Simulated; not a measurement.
SiRu: computed property card

SiRu (CsCl type, Pm-3m), a = b = c = 2.893 Å, α = β = γ = 90.00°.

Space group Pm-3m (No. 221), CsCl type; conventional cell a = b = c = 2.893 Å, α = β = γ = 90.00°.

Method: LDA in a plane-wave PAW code. The cell and atoms are relaxed at this level. Other levels are named where they apply.

### Cell and energy

- Volume per atom: 12.11 Å³
- Density: 8.86 g/cm³
- Formation energy from the elements (no fitted shifts): -0.71 eV/atom

### Electronic structure

- Electronic character: metallic (no gap)
- Density of states at the Fermi level: 0.10 states/eV per atom (mean over ±0.08 eV)

### Mechanics

* **Bulk modulus (Birch–Murnaghan fit)**: 288 GPa
* **Pressure derivative B′**: 4.7
* **Elastic constants (relaxed ions, GPa)**: C11 = 559, C12 = 153, C44 = 88.0
* **Mechanical stability**: stable (all eigenvalues of C positive)
* **Hill bulk and shear moduli**: 288 and 124 GPa
* **Young's modulus**: 325 GPa
* **Poisson's ratio**: 0.31
* **Debye temperature from the elastic constants**: 543 K

### Phonons

- Highest zone-centre frequency = 7.22 THz
- Zone-centre stability = no imaginary mode at Γ

The workflow started from a Materials Project entry (that database holds measured and hypothetical structures alike); the Crystallography Open Database copy checked does not list it. Its standing as an ambient phase is unchecked. The LDA relaxation kept the symmetry of its start. The run is not spin-polarised. As this level gives no gap, shear constants depend on the k-mesh and smearing (Fermi–Dirac, 0.1 eV here). As this level gives no gap, phonon frequencies hold no LO–TO term and depend on the k-mesh and smearing (Fermi–Dirac, 0.1 eV here). The references are the lowest solids computed at this level, not always the standard phases. Spin–orbit coupling is left out wherever it is not named.

Potentials: the earlier of the program's two PAW sets. The files were generated under PBE; for other functionals the program regenerates the frozen cores, and for LDA and PBEsol the local potential too.
